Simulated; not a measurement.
CdI2:
Space group P6₃mc (No. 186); a = b = 4.3304 Å, c = 15.6173 Å, α = β = 90.00°, γ = 120.00°

```csv
atom,site,symmetry,x,y,z
Cd,2b,3m.,0.6667,0.3333,0.0000
I,2a,3m.,0.0000,0.0000,0.1100
I,2b,3m.,0.6667,0.3333,0.3900
```

Relaxed at zero pressure with DFT-PBE with PAW potentials.

Task: The volume is raised by 6 % and shape and atoms relax at that volume. What pressure results, and how do the axes share the change?

Result: -0.1 GPa; a 0.1 %, b 0.1 %, c 5.9 %; the energy rises by 1 meV/atom.

Task: Give the new structure.

Result: 
Space group P6₃mc (No. 186); a = b = 4.333 Å, c = 16.531 Å, α = β = 90.00°, γ = 120.00°

```json
[
 {"atom": "Cd", "site": "2b", "symmetry": "3m.", "x": "0.6667", "y": "0.3333", "z": "0.0000"},
 {"atom": "I", "site": "2a", "symmetry": "3m.", "x": "0.0000", "y": "0.0000", "z": "0.1040"},
 {"atom": "I", "site": "2b", "symmetry": "3m.", "x": "0.6667", "y": "0.3333", "z": "0.3960"}
]
```

The phase is kept; no other phase was compared at this pressure.

Space group P6_3mc. The first step of the workflow began from a Materials Project structure, measured or hypothetical; the Crystallography Open Database files this formula in space group No. 186, but the cells were not matched. Its standing as an ambient phase is unchecked. The PBE relaxation kept the symmetry of its start; its stability against distortions is not shown here. A crystal of weakly bound layers computed without a dispersion correction: the cell and the soft elastic constants depend strongly on that. Spin–orbit coupling is left out wherever it is not named.

Potentials: the later of the program's two PAW sets.
